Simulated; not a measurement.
A plane-wave DFT run (scalar-relativistic PAW potentials unless the input names others): input and command.

```yaml
crystal:
  lattice:
    - [4.8051572886, 0.0, 0.0]
    - [0.0, 4.8051572886, 0.0]
    - [0.0, 0.0, 4.8051572886]
  atoms:
    - { symbol: Cu, position: [0.5, 0.0, 0.0] }
    - { symbol: Cu, position: [0.0, 0.5, 0.0] }
    - { symbol: Cu, position: [0.0, 0.0, 0.5] }
    - { symbol: W, position: [0.0, 0.0, 0.0] }
basis:
  ecutwfc: 420
  precision: f64
kpoints:
  mp_grid: { grid: [10, 10, 10] }
hamiltonian:
  xc: pbe
scf:
  occupations: { method: gaussian, width: 0.1 }
  eigensolver: { kind: davidson }
output:
  forces: true
  eigenvalues: true
  stress: true
```

```bash
dft run input.yaml --threads 1 --pin off --max-ram 2560MiB --backend cpu --events-out ev --progress --plain --runs-dir out
```

Abridged log:
```
Pseudopotentials: kind: paw
Pseudopotential: Cu, paw, valence charge 19, recommended cutoff 420 eV (normal)
Pseudopotential: W, paw, valence charge 14, recommended cutoff 420 eV (normal)
Functional definition: PBE
Crystal: 4 atoms, lattice volume = 110.949 Å³
Basis set: ecut = 420 eV, 2109 PW (Γ), exchange–correlation on 72×72×72 points (8 copies of the dense FFT grid, shifted against one another)
Bands: 43, of which v1, the nominal top of the filled ones, is band 36 counted from 1 (35 counted from 0)
Symmetry: 48 space group operations
Space group: Pm-3m (ITA 221), of the structure as read, at distance tolerance 4.8e-5 Å
k-points: 56 of 1000
Initial density: superposition of atomic densities (neutral atoms: chi_scale 0, normalization atom), corrected by the library's trained network
Initial wavefunctions: pseudopotential atomic-orbital guess
Functional: x = pbe(κ = 0.804, μ = 0.21951497), c = pbe(β = 0.06672455)
SCF iter   1: F=—  HF=-30251.938528 eV  |F-HF|=—  |Δ(HF+E_count)|=         —  Δρ=1.10e-2  dr2=8.80e-2  ethr=1.77e-3  ⟨swp⟩=11.7  Hψ=10961  notcnv=0
SCF iter   2: F=—  HF=-30251.970957 eV  |F-HF|=—  |Δ(HF+E_count)|=   3.24e-2  Δρ=2.01e-2  dr2=2.53e-1  ethr=1.24e-4  ⟨swp⟩=4.2  Hψ=7840  notcnv=0  defer=3
SCF iter   3: F=—  HF=-30251.940489 eV  |F-HF|=—  |Δ(HF+E_count)|=   3.05e-2  Δρ=1.30e-2  dr2=1.20e-1  ethr=1.24e-4  ⟨swp⟩=4.1  Hψ=7806  notcnv=0
SCF iter   4: F=—  HF=-30251.922791 eV  |F-HF|=—  |Δ(HF+E_count)|=   1.77e-2  Δρ=6.30e-3  dr2=2.70e-2  ethr=1.24e-4  ⟨swp⟩=2.0  Hψ=4482  notcnv=0
SCF iter   5: F=—  HF=-30251.919939 eV  |F-HF|=—  |Δ(HF+E_count)|=   2.85e-3  Δρ=3.38e-4  dr2=1.13e-4  ethr=1.86e-7  ⟨swp⟩=4.2  Hψ=12025  notcnv=0
SCF iter   6: F=—  HF=-30251.919897 eV  |F-HF|=—  |Δ(HF+E_count)|=   4.28e-5  Δρ=4.47e-4  dr2=1.24e-4  ethr=1.59e-7  ⟨swp⟩=4.0  Hψ=6598  notcnv=0
SCF iter   7: F=—  HF=-30251.919902 eV  |F-HF|=—  |Δ(HF+E_count)|=   4.94e-6  Δρ=1.97e-4  dr2=2.53e-5  ethr=1.59e-7  ⟨swp⟩=2.0  Hψ=4422  notcnv=0
SCF iter   8: F=—  HF=-30251.919916 eV  |F-HF|=—  |Δ(HF+E_count)|=   1.49e-5  Δρ=1.29e-5  dr2=3.07e-7  ethr=3.56e-8  ⟨swp⟩=2.9  Hψ=4543  notcnv=0
SCF iter   9: F=—  HF=-30251.919917 eV  |F-HF|=—  |Δ(HF+E_count)|=   1.46e-7  Δρ=1.76e-5  dr2=2.34e-7  ethr=4.32e-10  ⟨swp⟩=4.0  Hψ=6055  notcnv=0
SCF iter  10: F=—  HF=-30251.919917 eV  |F-HF|=—  |Δ(HF+E_count)|=   1.67e-8  Δρ=1.48e-5  dr2=1.54e-7  ethr=3.29e-10  ⟨swp⟩=2.0  Hψ=4423  notcnv=0
SCF iter  11: F=-30251.919917 eV  HF=-30251.919917 eV  |F-HF|=2.58e-9  |Δ(HF+E_count)|=   1.98e-8  Δρ=2.56e-6  dr2=4.82e-9  ethr=2.17e-10  ⟨swp⟩=2.2  Hψ=4431  notcnv=0
the search or the solves at the SCF's close may have found levels that the self-consistency loop had missed (the run counts none). By its estimate they hold under 1e-12 electrons; where the run keeps them, the occupations were computed again with them
SCF 1 converged in 11 iterations: F = -30251.919917 eV  dr2 = 4.82e-9
  Residual-converged pass: ⟨swp⟩=3.2  Hψ=5459  notcnv=0  max |occ|·‖R‖ = 6.6e-6 eV (tolerance 6.7e-6 eV) dr2=2.06e-9  dr2_onsite=5.62e-10  max |Δocc| = 5.8e-10
SCF converged after 11 iterations
Free energy (F): -30251.919917 eV
Harris-Foulkes:  -30251.919917 eV  (|F-HF|=2.58e-9)
Internal energy: -30251.904835 eV  (E = F + TS)
E sigma→0 (E₀):  -30251.912376 eV
Entropy (-TS):   -0.015082 eV (-3.770 meV/atom)
Fermi energy:    5.775826 eV
--- Forces (eV/Å), atoms counted from 1 ---
  atom   1  Cu     0.00000000     0.00000000     0.00000000
  atom   2  Cu     0.00000000     0.00000000     0.00000000
  atom   3  Cu     0.00000000     0.00000000     0.00000000
  atom   4  W      0.00000000     0.00000000     0.00000000
--- Stress (GPa, compression-positive) ---
        0.038759       0.000000       0.000000
        0.000000       0.038759       0.000000
        0.000000       0.000000       0.038759
  P = ⅓ Tr σ = 0.0388 GPa (0.388 kbar)
```

Apart from outputs, empty bands and the relaxation, which only the reference makes, the input differs from a reference run on usual settings in scf.eigensolver.kind: not typed → "davidson"; basis.precision: not typed → "f64". The reference, at the same geometry, ended its own course with pressure 0.04 GPa, largest force 0.000 eV/Å, no gap on the mesh. This run converged in 11 SCF iterations with an energy at zero smearing within 0.01 meV/atom of the reference's, pressure 0.04 GPa, largest force 0.000 eV/Å, no gap on the mesh.

Of two timed runs behind this (inputs of 4 atoms), the shorter needed 60 s of wall time and the longer 1.8 min, on one thread (processor not recorded). Among them: PBE cell relaxation, 1.8 min. The program was a development build.
